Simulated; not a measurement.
According to DFT-PBEsol with PAW potentials, PRu in the orthorhombic phase (Pnma; P on 4c, Ru on 4c) relaxes to a = 5.488 Å, b = 3.119 Å, c = 6.144 Å. Its formation energy from the elements is -0.65 eV/atom, with no fitted shifts.

Electronic character: metallic (no gap). Gap from PBEsol with spin–orbit coupling: none (metallic).

The bulk modulus is 223 GPa. The elastic constants imply a Debye temperature near 484 K. The highest mode at Γ lies at 432 cm⁻¹.

The workflow started from a Materials Project entry (that database holds measured and hypothetical structures alike); the Crystallography Open Database copy checked does not list it. Whether it is the stable phase at ambient conditions was not checked. Symmetry was held in the PBEsol relaxation; whether a distortion lowers the energy is not shown. The run is not spin-polarised. As this level gives no gap, shear constants depend on the k-mesh and smearing (Fermi–Dirac, 0.1 eV here). As this level gives no gap, phonon frequencies hold no LO–TO term and depend on the k-mesh and smearing (Fermi–Dirac, 0.1 eV here). The references are the lowest solids computed at this level, not always the standard phases. Scalar-relativistic: spin–orbit coupling is off unless named, which matters more the heavier the elements.

Potentials: the later of the program's two PAW sets.
